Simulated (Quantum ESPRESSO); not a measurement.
Field gradients of PN$_{3}$ from PBE PAW (JTH datasets; density from pw.x of a modified build of Quantum ESPRESSO, gradients reconstructed from it by a script), 25 Ha, k-mesh 6×6×3 through Γ:

```
N3P
1.0
    4.43496     0.00000     0.00000
   -2.21748     3.84078     0.00000
    0.00000     0.00000     7.12512
P N
1 3
Direct
  0.33333   0.66667   0.32858
  0.66667   0.33333   0.69923
  0.66667   0.33333   0.85399
  0.33333   0.66667   0.11820
```
The cell was made here from a computed Materials Project entry: one of 4 N replaced by P, cell and atoms relaxed (PBE without dispersion, pw.x of Quantum ESPRESSO, symmetry kept). The parent is N2 in P6₃/mmc; whether this form has been observed was not checked. The swapped cell is a model, not a known phase. Stability against distortions was not tested.

Vzz is the sum of three terms, each taken along its main axis: the smooth valence density, the ions (nucleus and frozen core) with the augmentation charges of all other spheres, and the all-electron minus smooth density in the atom's own sphere. The split hangs on the datasets.  Cores are frozen. Against all-electron runs on small test molecules, this scheme's |Vzz| missed by under 1 % on N. P had no test against all-electron runs.

```tsv
site	smooth valence density	ions and other spheres	own sphere	Vzz (a.u.)
P (atom 1)	-0.597	0.442	?	?
N1 (atom 2)	-1.485	1.079	?	?
N2 (atom 3)	-1.517	1.052	?	?
N3 (atom 4)	-0.897	0.441	?	?
```

### Question
Complete the blanks.

### Answer

- P (atom 1), own sphere: -1.585
- P (atom 1), Vzz (a.u.): -1.740
- N1 (atom 2), own sphere: -0.721
- N1 (atom 2), Vzz (a.u.): -1.126
- N2 (atom 3), own sphere: -0.802
- N2 (atom 3), Vzz (a.u.): -1.267
- N3 (atom 4), own sphere: -0.675
- N3 (atom 4), Vzz (a.u.): -1.130
